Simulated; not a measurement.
## Computed stability in the Ra–Si system

All numbers are results of PBE, scalar-relativistic (spin polarisation where moments were expected) in a plane-wave PAW code at 600 eV, Gaussian smearing of 0.05 eV, not measurements.

Each composition is taken in the lowest of the structure types tried and kept, relaxed to zero pressure.

Question: Which of these cells lie on the convex hull that they form with the elements, and how far above it do the rest lie?
- Ra2Si, the antifluorite start (final group Fm-3m), E_f = -0.144 eV/atom
- RaSi, the CrB-type start (final group Cmcm), E_f = -0.265 eV/atom
- RaSi2, the substituted BaSi2 cell (P-3m1) start (final group P-3m1), E_f = -0.226 eV/atom
- RaSi3, the AuCu3-type start (final group Pm-3m), E_f = 0.593 eV/atom

Answer: On the hull of this list: RaSi, RaSi2.
```
phase                      started as  fraction of Si  E_f (eV/atom)  above this hull (meV/atom)  V (Å³/atom)                 gap (eV)
Ra2Si                    antifluorite           0.333         -0.144                          33        46.00  semimetal (overlap 0.2)
 RaSi                        CrB-type           0.500         -0.265                           0        33.99                    metal
RaSi2  substituted BaSi2 cell (P-3m1)           0.667         -0.226                           0        27.23                    metal
RaSi3                      AuCu3-type           0.750          0.593                         762        24.69                    metal
```

Worked for RaSi3 (fraction 0.750): its neighbours on the hull are RaSi2 (0.667) and Si (1.000). By the lever rule a mixture of the same composition has 75 % of its atoms in RaSi2 and 25 % in Si, with energy 3/4 × (-0.226) + 1/4 × (0.000) = -0.1695 eV/atom. RaSi3 in this structure (AuCu3-type start) has 0.593 eV/atom, so at 0 K this cell would gain 762 meV/atom by parting into the two. The deepest point listed is RaSi, at -0.27 eV/atom (-26 kJ per mole of atoms).

The heights belong to these structures, most of them trial ones, not to the formulas: a lower structure of the same formula would bring its entry down, perhaps onto the hull, while missing compounds would lift the others. So a place on this hull is no proof of stability, nor a place above it proof that the compound can't form. Spin–orbit coupling is left out, which matters for the heaviest elements here. Semimetal marks a closed-shell electron count whose filled and empty bands touch or overlap (in eV, over the k-mesh); semilocal functionals overstate such overlaps, so the smaller ones may in fact be gaps. E_f is the formation energy from the elements run alike, at 0 K, without zero-point energy; it is good to about 0.01 eV/atom as a calculation.

All runs used the PAW datasets of the set soft_2.

Wall times with 3 to 4 atoms in the input: PBE single point (18 runs), 4.8 s to 2.4 min each; PBE fixed-volume relaxation (14 runs), 16 s to 3.5 min each. They ran on 2 threads (processor not recorded). This isn't a like-for-like benchmark. The program was a development build.
